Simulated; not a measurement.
In DFT-PBEsol with PAW potentials, ZrTiB₄ in the orthorhombic phase (Pmmm; Ti on 1a, B on 2t, B on 2r, Zr on 1d) relaxes to a = 3.091 Å, b = 3.368 Å, c = 5.350 Å. Its formation energy from the elements is -1.06 eV/atom, with no fitted shifts.

Electronic character: metallic (no gap). Gap from PBEsol with spin–orbit coupling: none (metallic).

An equation-of-state fit gives a bulk modulus of 254 GPa. The highest mode at Γ lies at 908 cm⁻¹.

The start of the workflow was typed in or built on a structure type; neither database checked (COD, Materials Project) lists it. Its standing as an ambient phase is unchecked. The cell was relaxed with PBEsol under the symmetry of its start; its stability against distortions is not shown here. No spin polarisation was allowed. As this level gives no gap, phonon frequencies hold no LO–TO term and depend on the k-mesh and smearing (Fermi–Dirac, 0.1 eV here). The references are the lowest solids computed at this level, not always the standard phases. Scalar-relativistic: spin–orbit coupling is off unless named, which matters more the heavier the elements.

Potentials: the earlier of the program's two PAW sets. The files were generated under PBE; for other functionals the program regenerates the frozen cores, and for LDA and PBEsol the local potential too.
